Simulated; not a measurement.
The relaxed structure here is a generated cell of Mo: the first start was made by placing the elements on the sites of a structure type, and the end was not matched to a known phase here, so it may be hypothetical. Known forms of Mo include space group No. 229.

One stationary structure of Mo. Level of theory: r2SCAN (plane waves to 500 eV, PAW, scalar-relativistic).

```xyz
2
Lattice="1.3727 0.7925 4.9797 -1.3727 0.7925 4.9797 0.0000 -1.5850 4.9797" Properties=species:S:1:pos:R:3 pbc="T T T"
Mo     0.0000     0.0000     1.2816
Mo     0.0000     0.0000    13.6575
```

Task: Determine the symmetry and give the standard cell with its independent sites.

Result: Space group R-3m, hexagonal axes (No. 166); a = b = 2.745 Å, c = 14.939 Å, α = β = 90.00°, γ = 120.00°

```
atom  site  symmetry       x       y       z
----  ----  --------  ------  ------  ------
Mo      6c        3m  0.0000  0.0000  0.0858
```

Task: Give the shortest distances between elements (the closest pairs, up to four, under 3.6 Å).

Result: Mo–Mo 2.56 Å.

| Property | Result |
|---|---|
| Volume per atom | 16.25 Å³ |
| Band gap | zero (metallic) |
| Density of states at the Fermi level | about 0.99 states/eV/atom (0.05 eV Fermi–Dirac broadening, 20×20×20 k-mesh) |

No spin polarisation in the result.

The run could not lower the symmetry of its start; a shaken copy of this end point relaxes with r2SCAN to Fddd (No. 70), 0.52 eV/atom lower.
